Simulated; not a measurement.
TiCo:
```
TiCo
1.0
    2.98560     0.00000     0.00000
    0.00000     2.98560     0.00000
    0.00000     0.00000     2.98560
Ti Co
1 1
Cartesian
  0.00000   0.00000   0.00000
  1.49280   1.49280   1.49280
```
The run started spin-polarised and ended ferromagnetic.

Relaxed with PBE. Special points in fractions of this cell's reciprocal vectors: Γ (0.000, 0.000, 0.000); X (0.000, 0.500, 0.000); M (0.500, 0.500, 0.000); R (0.500, 0.500, 0.500).

### Question
List the band energies nearest the Fermi level at these points for the unnamed program at the PBE level (PAW).

### Answer
In eV from the Fermi level; about four levels below and three above (degenerate sets whole), none deeper than 8.9 eV; points with the same levels are listed once.

```json
[
 {"k": "Γ ↑", "below": "-4.21 -4.21 -1.88 -1.88 -1.88", "above": "0.49 0.49 2.70 2.70 2.70"},
 {"k": "X ↑", "below": "-2.00 -2.00 -1.53 -0.68 -0.64", "above": "0.68 0.68 2.26"},
 {"k": "M ↑", "below": "-2.74 -2.74 -1.53 -0.80", "above": "0.60 0.60 1.13"},
 {"k": "R ↑", "below": "-2.09 -2.09 -2.09 -1.51 -1.51", "above": "3.23 3.23 6.83"},
 {"k": "Γ ↓", "below": "-3.51 -3.51 -1.31 -1.31 -1.31", "above": "1.07 1.07 2.80 2.80 2.80"},
 {"k": "X ↓", "below": "-1.38 -1.38 -0.87 -0.80", "above": "0.64 0.68 0.68"},
 {"k": "M ↓", "below": "-4.24 -3.69 -2.29 -2.29", "above": "0.06 0.34 0.56 0.56"},
 {"k": "R ↓", "below": "-2.31 -2.31 -2.31 -2.10 -2.10 -2.10", "above": "0.09 0.09 3.16 3.16"}
]
```

Space group Pm-3m (CsCl type). The PBE relaxation kept the symmetry of its start. Spin order of the final state: ferromagnetic, chosen from 3 collinear starts compared on coarse meshes (ties went to the first, and starts can fall back to one state), not a proven ground state.

Potentials: the later of the program's two PAW sets.
